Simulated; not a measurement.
In plane-wave PAW r²SCAN, BPO₄ in the tetragonal phase (I-4; P on 2a, B on 2c, O on 8g) relaxes to a = 4.352 Å, c = 6.660 Å. P has 4 nearest neighbours from 1.53 Å (tetrahedral); B has 4 nearest neighbours from 1.46 Å (tetrahedral); O has 2 nearest neighbours from 1.46 Å (bent). Against the elements it lies at -2.45 eV/atom, with no fitted shifts.

The Kohn–Sham gap is 8.26 eV (indirect). The valence maximum lies at M and the conduction minimum at Γ. Electrons at the band edge weigh 0.56 mₑ (isotropic).

The bulk modulus is 59.8 GPa.

The workflow started from an entry of the Crystallography Open Database (COD), which files this formula under 2 space groups. Whether it is the stable phase at ambient conditions was not checked. The cell was relaxed with r²SCAN under the symmetry of its start; whether a distortion lowers the energy is not shown. The references are the lowest solids computed at this level, not always the standard phases (solids in place of the gases).

Potentials: the later of the program's two PAW sets.
